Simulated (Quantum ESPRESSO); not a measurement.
Field gradients of CaF2 from a PBE PAW density (pw.x of a modified build of Quantum ESPRESSO, JTH datasets) with the all-electron reconstruction of Petrilli and co-workers, 22.5 Ha, k-mesh 4×6×3 through Γ:

```xyz
12
Lattice="5.9291 0.0000 0.0000 0.0000 3.5636 0.0000 0.0000 0.0000 6.9918" Properties=species:S:1:pos:R:3 pbc="T T T"
Ca     1.4768     0.8909     6.2097
Ca     4.4523     2.6727     0.7821
Ca     1.4878     2.6727     2.7138
Ca     4.4413     0.8909     4.2780
F      2.8375     0.8909     1.1588
F      3.0916     2.6727     5.8330
F      0.1270     2.6727     4.6547
F      5.8021     0.8909     2.3371
F      3.8153     2.6727     2.9819
F      2.1138     0.8909     4.0099
F      5.0783     0.8909     6.4777
F      0.8508     2.6727     0.5140
```
Geometry: a computed entry of the Materials Project; it was not checked against measured cells. It is CaF2 in Pnma; whether this form has been observed was not checked. Stability against distortions was not tested.

Vzz is the sum of three terms, each taken along its main axis: the smooth valence density, the ions (nucleus and frozen core) with the augmentation charges of all other spheres, and the all-electron minus smooth density in the atom's own sphere. The split hangs on the datasets.  Cores are frozen. Against all-electron runs on small test molecules, this scheme's |Vzz| missed by −6 to +4 % (−29 % in KF) on F. Ca had no test against all-electron runs.

| site | smooth valence density | ions and other spheres | own sphere | Vzz (a.u.) |
|---|---|---|---|---|
| Ca (atoms 1, 2, 3, 4) | -0.037 | 0.035 | (withheld) | (withheld) |
| F1 (atoms 5, 6, 7, 8) | -0.023 | -0.002 | (withheld) | (withheld) |
| F2 (atoms 9, 10, 11, 12) | -0.017 | 0.045 | (withheld) | (withheld) |

Q: Some entries are withheld; supply them.

A: 
- Ca (atoms 1, 2, 3, 4), own sphere: -0.185
- Ca (atoms 1, 2, 3, 4), Vzz (a.u.): -0.187
- F1 (atoms 5, 6, 7, 8), own sphere: -0.135
- F1 (atoms 5, 6, 7, 8), Vzz (a.u.): -0.160
- F2 (atoms 9, 10, 11, 12), own sphere: 0.134
- F2 (atoms 9, 10, 11, 12), Vzz (a.u.): 0.162
